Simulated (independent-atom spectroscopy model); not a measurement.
Angle-resolved photoemission from 3 nm GaN on SrTiO₃

Model calculation of the angle-resolved photoelectron peak ratio of a uniform film on a substrate, with effective attenuation lengths from TPP-2M inelastic mean free paths (nominal band gaps) corrected for elastic scattering by the single-scattering albedo, Dirac-Hartree-Slater cross sections, magic-angle geometry in the dipole approximation. Angles are from the surface normal. Film GaN (5.83 g/cm³) on SrTiO₃ (5.12 g/cm³), photon energy 1486.7 eV, peaks Ga 2p3/2 (film) and O 1s (substrate).

Attenuation lengths: 0.726 nm for the film peak in the film, 1.54 nm for the substrate peak in the film and 1.58 nm in the substrate.

The ratio is R = R∞·[1 − exp(−d/(L_f cos θ))]/exp(−d/(L_s cos θ)), with L_f and L_s the first two lengths and R∞ = 2.787 the ratio of the bulk signals, which holds the third.

| emission angle (°) | film/substrate ratio |
| --- | --- |
| 0 | 19.3 |
| 10 | 19.9 |
| 20 | 21.9 |
| 30 | 26.3 |
| 40 | 35.4 |
| 45 | 43.8 |
| 50 | 57.8 |
| 55 | 83.5 |
